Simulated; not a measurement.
AlTlF$_{4}$:
```cif
data_AlF4Tl
_chemical_formula_sum 'Al1 Tl1 F4'
_space_group_name_H-M_alt 'P4/mmm'
_space_group_IT_number 123
_space_group_name_Hall '-P 4 2'
_cell_length_a 3.70407
_cell_length_b 3.70407
_cell_length_c 6.48533
_cell_angle_alpha 90.000
_cell_angle_beta 90.000
_cell_angle_gamma 90.000
loop_
_atom_site_label
_atom_site_type_symbol
_atom_site_symmetry_multiplicity
_atom_site_Wyckoff_symbol
_atom_site_fract_x
_atom_site_fract_y
_atom_site_fract_z
_atom_site_occupancy
Al1 Al 1 a 0.00000 0.00000 0.00000 1
Tl1 Tl 1 d 0.50000 0.50000 0.50000 1
F1 F 2 g 0.00000 0.00000 0.27655 1
F2 F 2 f 0.00000 0.50000 0.00000 1
```

Relaxed at zero pressure with PBE (plane waves, PAW).

### Question
The volume is lowered by 6 % and shape and atoms relax at that volume. What pressure results, and how do the axes share the change?

### Answer
3.9 GPa; a -1.4 %, b -1.4 %, c -3.3 %; the energy rises by 10 meV/atom.

### Question
The gap sampled on the k-mesh is 4.28 eV before. And after?

### Answer
4.30 eV.

### Question
Give the new structure.

### Answer

Space group P4/mmm (No. 123); a = b = 3.6517 Å, c = 6.2724 Å, α = β = γ = 90.00°

```json
[
 {"atom": "Al", "site": "1a", "symmetry": "4/mmm", "x": "0.0000", "y": "0.0000", "z": "0.0000"},
 {"atom": "Tl", "site": "1d", "symmetry": "4/mmm", "x": "0.5000", "y": "0.5000", "z": "0.5000"},
 {"atom": "F", "site": "2g", "symmetry": "4mm", "x": "0.0000", "y": "0.0000", "z": "0.2840"},
 {"atom": "F", "site": "2f", "symmetry": "mmm.", "x": "0.0000", "y": "0.5000", "z": "0.0000"}
]
```

The phase is kept; no other phase was compared at this pressure.

The workflow started from a Materials Project entry (that database holds measured and hypothetical structures alike); the Crystallography Open Database files this formula in space group No. 123, but the cells were not matched. Whether it is the stable phase at ambient conditions was not checked. The PBE relaxation kept the symmetry of its start; its stability against distortions is not shown here. Negatively charged AlF$_{4}$ layers are held together by Tl$^{+}$ ions between them; no dispersion correction was used. Spin–orbit coupling is left out wherever it is not named.

Potentials: the later of the program's two PAW sets.
